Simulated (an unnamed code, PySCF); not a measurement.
# Data sheet of Br2Hg (SMILES [Br][Hg][Br])

```json
[
 {"quantity": "dipole moment", "value": "0.00 D", "level": "B3LYP/def2-TZVPD, PySCF", "conditions": "[1]"},
 {"quantity": "dipole moment", "value": "0.00 D", "level": "PBE/def2-TZVPD, PySCF", "conditions": "[2]"},
 {"quantity": "dipole moment", "value": "0.00 D", "level": "PBE0/def2-TZVPD, PySCF", "conditions": "[2]"},
 {"quantity": "highest occupied level", "value": "-8.16 eV", "level": "B3LYP/def2-TZVPD, PySCF", "conditions": "[1]"},
 {"quantity": "highest occupied level", "value": "-7.19 eV", "level": "PBE/def2-TZVPD, PySCF", "conditions": "[2]"},
 {"quantity": "highest occupied level", "value": "-8.43 eV", "level": "PBE0/def2-TZVPD, PySCF", "conditions": "[2]"},
 {"quantity": "mean static polarisability", "value": "81.1 bohr³", "level": "B3LYP/def2-TZVPD, PySCF", "conditions": "[1]"},
 {"quantity": "mean static polarisability", "value": "85.1 bohr³", "level": "PBE/def2-TZVPD, PySCF", "conditions": "[2]"},
 {"quantity": "mean static polarisability", "value": "81.4 bohr³", "level": "PBE0/def2-TZVPD, PySCF", "conditions": "[2]"},
 {"quantity": "orbital gap", "value": "5.35 eV", "level": "B3LYP/def2-TZVPD, PySCF", "conditions": "[1]"},
 {"quantity": "orbital gap", "value": "3.50 eV", "level": "PBE/def2-TZVPD, PySCF", "conditions": "[2]"},
 {"quantity": "orbital gap", "value": "5.59 eV", "level": "PBE0/def2-TZVPD, PySCF", "conditions": "[2]"},
 {"quantity": "atomisation energy", "value": "95.0 kcal/mol", "level": "CCSD(T)/CBS(def2-TZVPP,def2-QZVPP) + [CCSDT(Q) - CCSD(T)]/def2-SVP, the unnamed code", "conditions": "[3]"},
 {"quantity": "atomisation energy De", "value": "94.4 kcal/mol", "level": "RI-MP2/CBS(def2-TZVPPD,def2-QZVPPD)+[CCSD(T)-MP2]/def2-TZVPPD, the unnamed code", "conditions": "[4]"}
]
```

[1] gas phase, geometry ωB97X-D3(BJ)/def2-SVP. [2] gas phase, geometry B3LYP-D3(BJ)/def2-SVP. [3] electronic, to ground-state atoms. No spin-orbit coupling. [4] geometry B3LYP-D3(BJ)/def2-TZVP (unnamed code). Frozen core, no spin-orbit coupling.

Each value carries the errors of the level beside it; levels differ from row to row.
